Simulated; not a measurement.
Data:

SnPt:
```
CELL_PARAMETERS angstrom
      5.65449     0.00000     0.00000
     -2.82724     4.89693     0.00000
      0.00000     0.00000     4.47359
ATOMIC_POSITIONS crystal
  Pt 0.50000 0.00000 0.00000
  Pt 0.50000 0.50000 0.00000
  Pt 0.00000 0.50000 0.00000
  Sn 0.00000 0.00000 0.00000
  Sn 0.33333 0.66667 0.50000
  Sn 0.66667 0.33333 0.50000
```

This is the PBEsol-relaxed structure.

**Question.** All from DFT-PBEsol with PAW potentials, unless another level is named. Predict the density of states at the Fermi level.

**Answer.** 0.80 states/eV per atom (mean over ±0.08 eV).

**Question.** Give the formation energy from the elements (no fitted shifts).

**Answer.** -0.30 eV/atom.

Space group P6/mmm. A made-up cell: these elements were put on the sites of a structure type; neither database checked (COD, Materials Project) lists it. COD files the formula under space group No. 194. Whether it is the stable phase at ambient conditions was not checked. The cell was relaxed with PBEsol under the symmetry of its start; its stability against distortions is not shown here. The run is not spin-polarised. The references are the lowest solids computed at this level, not always the standard phases. Spin–orbit coupling is left out wherever it is not named.

Potentials: the earlier of the program's two PAW sets. The files were generated under PBE; for other functionals the program regenerates the frozen cores, and for LDA and PBEsol the local potential too.
